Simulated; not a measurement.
ZnCdSe2 in space group P-4m2 (No. 115; Zn on 1c, Cd on 1a, Se on 2g) at seven volumes, PBEsol in a plane-wave PAW code, shape and atoms relaxed at each. One row is withheld.

| V (Å³/atom) | P (GPa) | gap on the k-mesh (eV) |
|---|---|---|
| 22.836 | 6.79 | 0.98 |
| 23.589 | 4.14 | 0.90 |
| 24.342 | 1.90 | 0.81 |
| 25.095 | 0.00 | 0.73 |
| 25.848 | -1.60 | 0.65 |
| 26.601 | -2.95 | 0.57 |
| 27.354 | ? | ? |

Question: Fit the shown pressures and predict the withheld one.

Answer: P = (3/2)B₀(x^(7/2) − x^(5/2))[1 + (3/4)(B′ − 4)(x − 1)] with x = (V₀/V)^(2/3). Least squares on the six rows gives V₀ = 25.097 Å³/atom, B₀ = 57.9 GPa, B′ = 4.58. At V = 27.354, x = 0.9442 and P = -4.10 GPa. The run itself gave -4.09 GPa.

Question: Do the same for the gap.

Answer: A parabola in y = ln(V/V₀) gives E_g = 0.73 + (-2.7)y + (-1)y² eV; at y = 0.0861 that is 0.49 eV. The run gave 0.50 eV.

The workflow started from a Materials Project entry (that database holds measured and hypothetical structures alike); the Crystallography Open Database copy checked does not list it. Whether it is the stable phase at ambient conditions was not checked. The PBEsol relaxation kept the symmetry of its start; of distortions, only those at the zone centre were tested. Scalar-relativistic: spin–orbit coupling is off unless named, which matters more the heavier the elements.

Potentials: the later of the program's two PAW sets.
